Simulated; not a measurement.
# How far is this HfSi from the hull?

Computed with an electronic-structure code, DFT PBE, scalar-relativistic, plane waves, PAW. All cells share a 420 eV cutoff and Γ-centred k meshes spaced at most about 0.3 Å⁻¹ (about 0.25 or finer for metals, 2π included). No spin polarisation.

The zero of energy is the elements' standard structures at the same level; no fitted shifts are applied.

All energies are static (0 K, no zero-point motion). Spin–orbit coupling, which can matter for Hf, is left out.

The competitors are the elements and 5 reference phases of this chemical system (from databases or known types: Hf2Si, Hf3Si2, Hf5Si3, HfSi, HfSi2), relaxed at the same level; other known phases may be missing.

The candidate was reached from: random cell.

```
Hf Si
1.0
     3.65659    0.00000    0.00000
     0.00000    3.65659    0.00000
     0.00000    0.00000    9.17021
Hf Si
3 3
Direct
  0.00000 0.00000 0.71436
  0.00000 0.00000 0.28564
  0.50000 0.50000 0.00000
  0.50000 0.00000 0.50000
  0.00000 0.50000 0.50000
  0.00000 0.00000 0.00000
```

Problem. Is it stable, and against what?

Solution. Not the lowest form: another structure of the same formula lies lower. Its formation energy is -0.155 eV/atom. The lowest competing phase at this composition is this:

| phase | space group | source | share of atoms | ΔE_f (eV/atom) |
| --- | --- | --- | --- | --- |
| HfSi | Pnma (No. 62) | Materials Project | 1.0000 | -0.813 |

The candidate lies 0.66 eV/atom above this phase. The candidate matches no cell in the subsets of the Crystallography Open Database and the Materials Project at hand. A phase this far over the hull is unlikely to be made.
